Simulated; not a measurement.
La₂SeO₂:
```yaml
crystal:
  lattice:
    - [4.10075, 0.00000, 0.00000]
    - [-2.05037, 3.55135, 0.00000]
    - [0.00000, 0.00000, 7.18656]
  atoms:
    - { symbol: La, position: [0.66667, 0.33333, 0.71155] }
    - { symbol: La, position: [0.33333, 0.66667, 0.28845] }
    - { symbol: Se, position: [0.00000, 0.00000, 0.00000] }
    - { symbol: O, position: [0.66667, 0.33333, 0.37606] }
    - { symbol: O, position: [0.33333, 0.66667, 0.62394] }
```

Relaxed with PBE. Special points in fractions of this cell's reciprocal vectors: Γ (0.000, 0.000, 0.000); M (0.500, 0.000, 0.000); K (0.333, 0.333, 0.000); A (0.000, 0.000, 0.500); L (0.500, 0.000, 0.500); H (0.333, 0.333, 0.500).

### Question
List the band energies nearest the valence-band maximum at these points for DFT-PBE with PAW potentials.

### Answer
In eV from the valence-band maximum; about four levels below and three above (degenerate sets whole), none deeper than 8.9 eV; points with the same levels are listed once.

```
k                    below                above
-  -----------------------  -------------------
Γ  -2.62 -0.62 -0.11 -0.11       2.41 3.61 3.61
M  -1.82 -1.69 -1.11 -0.59       2.57 3.42 3.74
K  -1.62 -1.61 -1.61 -1.20  2.45 3.62 3.73 3.73
A    -1.73 -1.57 0.00 0.00  2.80 3.28 3.67 3.67
L  -1.73 -1.55 -0.90 -0.71       2.98 3.12 3.70
H  -1.33 -1.30 -0.91 -0.91  2.78 3.49 3.69 3.69
```

Space group P-3m1. The first step of the workflow began from a Materials Project structure, measured or hypothetical; the Crystallography Open Database files this formula in space group No. 164, but the cells were not matched. Its standing as an ambient phase is unchecked. Symmetry was held in the PBE relaxation; its stability against distortions is not shown here. Spin–orbit coupling is left out wherever it is not named.

Potentials: the later of the program's two PAW sets.
